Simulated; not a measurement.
CsCl:
```cif
data_ClCs
_chemical_formula_sum 'Cs1 Cl1'
_space_group_name_H-M_alt 'P 1'
_space_group_IT_number 1
_cell_length_a 4.87768
_cell_length_b 4.87768
_cell_length_c 4.87768
_cell_angle_alpha 60.000
_cell_angle_beta 60.000
_cell_angle_gamma 60.000
loop_
_space_group_symop_operation_xyz
  'x, y, z'
loop_
_atom_site_label
_atom_site_type_symbol
_atom_site_fract_x
_atom_site_fract_y
_atom_site_fract_z
_atom_site_occupancy
Cs1 Cs 0.00000 0.00000 0.00000 1
Cl1 Cl 0.50000 0.50000 0.50000 1
```

Relaxed with PBEsol. Independent-particle spectrum: no excitons, no local fields, no scissors shift; 0.1 eV broadening; ε₁ of the summed bands alone.

Q: Tabulate the dielectric function from DFT-PBEsol with PAW potentials.

A: 

```
E (eV)  ε₁ xx  ε₂ xx
------  -----  -----
0.0      2.74   0.00
0.4      2.74   0.00
0.8      2.75   0.00
1.2      2.77   0.00
1.6      2.79   0.00
2.0      2.82   0.00
2.4      2.87   0.00
2.8      2.92   0.00
3.2      2.99   0.00
3.6      3.08   0.00
4.0      3.20   0.00
4.4      3.37   0.00
4.8      3.66   0.00
5.2      4.04   0.32
5.6      4.23   0.86
6.0      4.15   1.25
6.4      4.12   1.60
6.8      4.04   2.10
7.2      3.50   2.66
7.6      2.69   2.52
8.0      3.49   1.74
8.4      2.87   3.99
8.8      1.73   2.94
9.2      2.23   2.24
9.6      0.67   2.90
10.0     1.43   2.33
10.4     0.70   1.98
10.8     1.51   0.74
11.2     2.67   1.30
11.6     2.74   2.11
12.0     2.72   2.84
```

Q: From ε at 5.9 eV (xx: 4.17 + 1.16i), find n, k, the normal reflectivity and the absorption coefficient.

A: n = 2.06, k = 0.281, R = 13 %, α = 2kE/ħc = 170000 cm⁻¹.

With all bands, ε∞ without local fields is 2.79. DFPT, with local fields, gives 2.50.

Space group Fm-3m (rock salt). The workflow started from a Materials Project entry (that database holds measured and hypothetical structures alike); the Crystallography Open Database files this formula in space group No. 225, but the cells were not matched. It is not the phase usual at ambient conditions (space group No. 221). The PBEsol relaxation kept the symmetry of its start; its stability against distortions is not shown here. Spin–orbit coupling is left out wherever it is not named.

Potentials: the earlier of the program's two PAW sets. The files were generated under PBE; for other functionals the program regenerates the frozen cores, and for LDA and PBEsol the local potential too.
